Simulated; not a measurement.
CdSe in space group P6_3mc (No. 186; Cd on 2a, Cd on 2b, Se on 2a, Se on 2b) at seven volumes, the unnamed program at the LDA level (PAW), shape and atoms relaxed at each. One row is withheld.

```
V (Å³/atom)  P (GPa)  gap on the k-mesh (eV)
-----------  -------  ----------------------
24.666             ?                       ?
25.479          4.13                    0.56
26.292          1.89                    0.49
27.106          0.00                    0.43
27.919         -1.59                    0.37
28.732         -2.94                    0.31
29.545         -4.07                    0.25
```

Task: Fit the shown pressures and predict the withheld one.

Result: P = (3/2)B₀(x^(7/2) − x^(5/2))[1 + (3/4)(B′ − 4)(x − 1)] with x = (V₀/V)^(2/3). Least squares on the six rows gives V₀ = 27.106 Å³/atom, B₀ = 57.7 GPa, B′ = 4.66. At V = 24.666, x = 1.0649 and P = 6.79 GPa. The run itself gave 6.80 GPa.

Task: Do the same for the gap.

Result: A parabola in y = ln(V/V₀) gives E_g = 0.43 + (-2.1)y + (0)y² eV; at y = -0.0943 that is 0.63 eV. The run gave 0.62 eV.

The cell is a constructed one: a structure type filled with these elements. Its sites differ from those of the usual phase in this space group: another stacking or structure type. Symmetry was held in the LDA relaxation; phonons on a q-mesh show no instability. Spin–orbit coupling is left out wherever it is not named.

Potentials: the later of the program's two PAW sets.
